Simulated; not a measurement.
One crystal and one scan (frozen-phonon scan) at two levels, PBE (plane waves to 420 eV, PAW, scalar-relativistic) and PBEsol (plane waves to 420 eV, PAW, scalar-relativistic), each from its own relaxed cell and both on a 14 × 28 × 28 k mesh. The cell shown is that of PBE.

hypothetical B (bcc, W type)

```yaml
crystal:
  lattice:
    - [-2.30666, 2.30666, 2.30666]
    - [1.15333, -1.15333, 1.15333]
    - [1.15333, 1.15333, -1.15333]
  atoms:
    - { symbol: B, position: [0.00000, 0.00000, 0.00000] }
    - { symbol: B, position: [0.50000, 0.00000, 0.00000] }
```

A phonon eigenvector at N = (0.5, 0.0, 0.0) is frozen into this cell: atom i moves by Q times the vector below, so Q is the largest atomic displacement, in Å. The cell is held. This is the only stable one of the three modes at N: the other two are imaginary at both levels, so bcc B is a saddle and not a minimum, though the energy rises along this pattern. (q is in reciprocal vectors of the primitive cell; the cell shown is doubled to hold the pattern.)

```tsv
atom	x	y	z
B1	0.000	-0.707	-0.707
B2	0.000	0.707	0.707
```

B was placed on the bcc prototype; in this space group it isn't among the measured cells at hand, so it is a hypothetical phase, unless it forms under other conditions; the measured ambient cells at hand have space group No. 166. B was relaxed with its symmetry unable to fall. With partly filled bands, energies and forces of such displacements shift with the k mesh and the smearing. Percentages come from the unrounded values. Both scans cover Q from -0.100 to 0.100 Å.

```csv
quantity,PBE,PBEsol,PBE − PBEsol
Lattice constant a (Å),2.307,2.297,+0.010 (+0.4 %)
Energy at Q = 0.100 Å (meV/cell),26.3,33.9,-7.6 (-22 %)
```

PBE gives the higher value for: lattice constant a. PBE gives the lower value for: energy at Q = 0.100 Å. Both give the same space group of the distorted cell: Cmme (No. 67), lowered from Im-3m. Neither level is exact: the differences show how much the result hangs on the functional.

ΔE (meV/cell), each from the undisplaced structure of its own level:

```json
[
 {"Q (Å)": "-0.100", "PBE": "26.3", "PBEsol": "33.9"},
 {"Q (Å)": "-0.083", "PBE": "15.8", "PBEsol": "21.0"},
 {"Q (Å)": "-0.067", "PBE": "8.8", "PBEsol": "12.1"},
 {"Q (Å)": "-0.050", "PBE": "4.4", "PBEsol": "6.2"},
 {"Q (Å)": "-0.033", "PBE": "1.5", "PBEsol": "2.3"},
 {"Q (Å)": "-0.017", "PBE": "0.2", "PBEsol": "0.5"},
 {"Q (Å)": "0.000", "PBE": "0.0", "PBEsol": "0.0"},
 {"Q (Å)": "0.017", "PBE": "0.2", "PBEsol": "0.5"},
 {"Q (Å)": "0.033", "PBE": "1.5", "PBEsol": "2.3"},
 {"Q (Å)": "0.050", "PBE": "4.4", "PBEsol": "6.2"},
 {"Q (Å)": "0.067", "PBE": "8.8", "PBEsol": "12.1"},
 {"Q (Å)": "0.083", "PBE": "15.8", "PBEsol": "21.0"},
 {"Q (Å)": "0.100", "PBE": "26.3", "PBEsol": "33.9"}
]
```

(For displaced atoms, the force is minus the slope of the energy, and its curvature is a force constant, which sets phonon frequencies.)
